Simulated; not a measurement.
Input:

KCl (rock salt, Fm-3m), a = 6.0762 Å, b = 6.0762 Å, c = 6.0762 Å, α = 90.00°, β = 90.00°, γ = 90.00°; the cell used has 2 atoms.

This is the LDA-relaxed structure.

Task: All from the unnamed program at the LDA level (PAW), unless another level is named. Give the electronic dielectric constant ε∞ (DFPT).

Result: 2.51.

Task: Next, the Born charges (a third of the trace)?

Result: K +1.11, Cl -1.11 e.

The cell was relaxed with LDA under the symmetry of its start; phonons on a q-mesh show no instability.

Potentials: the later of the program's two PAW sets.
